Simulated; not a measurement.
# A decomposition energy, worked out: Sb3As

All numbers below come from DFT PBE, scalar-relativistic, plane waves, PAW. Settings: cutoff 420 eV, Γ-centred meshes spaced at most about 0.3 Å⁻¹, and about 0.25 Å⁻¹ or finer for metals (2π included), Gaussian smearing. No spin polarisation.

Formation energies are uncorrected and refer to the elements' standard structures at the same level.

Temperature and zero-point effects are left out. Spin–orbit coupling, which can matter for Sb, is left out. The reference form of As is held partly by dispersion forces, which this level lacks.

A trial structure of Sb3As (reached from: Fe3Pt type (P4/mmm); relaxed: space group P4/mmm (No. 123), a = 5.199 Å, c = 3.739 Å) has a formation energy of 0.305 eV/atom. At its composition the lowest mixture among the elements and 1 reference phase computed alike (others may be missing) consists of these:

| phase | source | ΔE_f (eV/atom) |
| --- | --- | --- |
| Sb (solid) | element | -0.002 |
| SbAs (R3m) | Materials Project | -0.010 |

The lowest database cell of Sb (-0.002) lies slightly below the reference, hence the non-zero entry.

Problem. Write the balanced decomposition and find its energy per atom, per formula unit and per mole of formula units.

Solution. Balancing Sb and As gives Sb3As → 2 Sb + SbAs. The left side holds 4 atoms, and the products take 2/4 (Sb) and 2/4 (SbAs) of them. The mixture therefore lies at 2/4 × (-0.002) + 2/4 × (-0.010) = -0.006 eV/atom. The reaction energy is -0.006 − (0.305) = -0.311 eV/atom. Times 4 atoms that is -1.244 eV per Sb3As, and times 96.485 it is -120 kJ per mole of Sb3As. Decomposition is downhill, so the trial structure is unstable against this mixture.
